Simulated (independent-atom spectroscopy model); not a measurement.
## Angle-resolved photoemission from 0.45 nm BaTiO₃ on GaN

Simulated: angle-resolved photoelectron peak ratio of a uniform film on a substrate, with effective attenuation lengths from TPP-2M inelastic mean free paths (nominal band gaps) corrected for elastic scattering by the single-scattering albedo, Dirac-Hartree-Slater cross sections, magic-angle geometry in the dipole approximation. Angles are from the surface normal. Film BaTiO₃ (5.53 g/cm³) on GaN (6.15 g/cm³), photon energy 1486.7 eV, peaks Ba 3d5/2 (film) and Ga 2p3/2 (substrate).

Attenuation lengths: 1.23 nm for the film peak in the film, 0.747 nm for the substrate peak in the film and 0.707 nm in the substrate.

The ratio is R = R∞·[1 − exp(−d/(L_f cos θ))]/exp(−d/(L_s cos θ)), with L_f and L_s the first two lengths and R∞ = 0.6665 the ratio of the bulk signals, which holds the third.

```csv
emission angle (°),film/substrate ratio
0,0.374
10,0.383
20,0.410
30,0.462
40,0.558
45,0.633
50,0.741
55,0.901
```
